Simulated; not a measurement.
Data:

ZrS$_{3}$:
```yaml
crystal:
  lattice:
    - [5.19430, 0.00000, 0.00000]
    - [0.00000, 3.65042, 0.00000]
    - [-0.91585, 0.00000, 9.86017]
  atoms:
    - { symbol: Zr, position: [0.27475, 0.75000, 0.64037] }
    - { symbol: Zr, position: [0.72525, 0.25000, 0.35963] }
    - { symbol: S, position: [0.89810, 0.75000, 0.20045] }
    - { symbol: S, position: [0.10190, 0.25000, 0.79955] }
    - { symbol: S, position: [0.24132, 0.25000, 0.45051] }
    - { symbol: S, position: [0.75868, 0.75000, 0.54949] }
    - { symbol: S, position: [0.50306, 0.25000, 0.80012] }
    - { symbol: S, position: [0.49694, 0.75000, 0.19988] }
```

This is the PBE-relaxed structure. x, y and z are the axes in which the lattice vectors are written.

Task: All from PBE (plane waves, PAW), unless another level is named. Predict the band gap.

Result: 1.14 eV (indirect).

Task: Next, the formation energy from the elements (no fitted shifts)?

Result: -1.24 eV/atom.

Task: Predict the conduction-band minimum.

Result: at B (k = 0.000, 0.000, 0.500).

Task: What about the valence-band maximum?

Result: off the standard path, at k = (0.208, 0.000, -0.023).

Space group P2_1/m. The workflow started from a Materials Project entry (that database holds measured and hypothetical structures alike); the Crystallography Open Database copy checked does not list it. Its standing as an ambient phase is unchecked. The cell was relaxed with PBE under the symmetry of its start; whether a distortion lowers the energy is not shown. No spin polarisation was allowed. A crystal of weakly bound layers computed without a dispersion correction: the cell and the soft elastic constants depend strongly on that. The references are the lowest solids computed at this level, not always the standard phases. Scalar-relativistic: spin–orbit coupling is off unless named, which matters more the heavier the elements.

Potentials: the earlier of the program's two PAW sets.
